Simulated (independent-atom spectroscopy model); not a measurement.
## X-ray reflectivity of GaP / Si

Calculated: specular X-ray reflectivity by Parratt recursion with Névot-Croce roughness and Henke factors; no beam divergence or background; θ is the grazing angle of incidence, not 2θ. Photon energy 8047.8 eV; layers from the top.

| layer | density (g/cm³) | thickness (nm) | roughness of its top (nm) |
| --- | --- | --- | --- |
| GaP | 3.85 | 27.6 | 0.74 |
| Si | 2.33 | substrate | 0.91 |

```csv
θ (°),log₁₀ R
0.09,-0.01
0.13,-0.01
0.17,-0.02
0.21,-0.03
0.25,-0.08
0.29,-0.55
0.33,-1.23
0.37,-1.28
0.41,-2.06
0.45,-1.95
0.49,-1.97
0.53,-2.51
0.57,-2.69
0.61,-2.49
0.65,-2.74
0.69,-3.26
0.73,-3.09
0.77,-3.03
0.81,-3.37
0.85,-3.73
0.89,-3.51
0.93,-3.54
0.97,-3.91
1.01,-4.13
1.05,-3.93
1.09,-4.01
1.13,-4.38
1.17,-4.51
1.21,-4.35
1.25,-4.47
1.29,-4.82
1.33,-4.89
1.37,-4.78
1.41,-4.91
1.45,-5.24
1.49,-5.28
1.53,-5.20
1.57,-5.35
1.61,-5.65
1.65,-5.69
1.69,-5.64
1.73,-5.80
1.77,-6.07
1.81,-6.10
1.85,-6.08
1.89,-6.25
1.93,-6.49
1.97,-6.53
2.01,-6.54
2.05,-6.70
```

The reflectivity stays below one half from 0.29° on. Away from its ends the grid shows 9 minima deeper than 0.02 in log₁₀ R, and log₁₀ R is -6.7 at 2.05°. Above the critical angle this step would barely resolve the fastest fringes.
